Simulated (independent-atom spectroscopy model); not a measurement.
## X-ray reflectivity of Nb / Ta / SrTiO₃ / WSe₂ / Si

Simulated: specular X-ray reflectivity by Parratt recursion with Névot-Croce roughness and Henke factors; no beam divergence or background; θ is the grazing angle of incidence, not 2θ. Photon energy 8047.8 eV; layers from the top.

```csv
layer,density (g/cm³),thickness (nm),roughness of its top (nm)
Nb,7.38,18,0.27
Ta,15.91,40.4,0.11
SrTiO₃,4.58,35.3,0.59
WSe₂,8.23,43,0.54
Si,2.33,substrate,0.45
```

(θ (°), log₁₀ R): (0.060, -0.01), (0.070, -0.01), (0.080, -0.01), (0.090, -0.01), (0.100, -0.01), (0.110, -0.02), (0.120, -0.02), (0.130, -0.02), (0.140, -0.02), (0.150, -0.02), (0.160, -0.03), (0.170, -0.03), (0.180, -0.03), (0.190, -0.03), (0.200, -0.03), (0.210, -0.04), (0.220, -0.04), (0.230, -0.04), (0.240, -0.05), (0.250, -0.05), (0.260, -0.05), (0.270, -0.06), (0.280, -0.06), (0.290, -0.07), (0.300, -0.07), (0.310, -0.08), (0.320, -0.09), (0.330, -0.10), (0.340, -0.11), (0.350, -0.13), (0.360, -0.16), (0.370, -0.20), (0.380, -0.26), (0.390, -0.38), (0.400, -0.64), (0.410, -1.29), (0.420, -1.52), (0.430, -0.74), (0.440, -0.47), (0.450, -0.37), (0.460, -0.35), (0.470, -0.37), (0.480, -0.43), (0.490, -0.56), (0.500, -0.79), (0.510, -1.13), (0.520, -1.53), (0.530, -1.90), (0.540, -1.91), (0.550, -1.71)

The reflectivity stays below one half from 0.39° on. Away from its ends the grid shows 2 minima deeper than 0.02 in log₁₀ R, and log₁₀ R is -1.7 at 0.55°. Above the critical angle this step would barely resolve the fastest fringes.
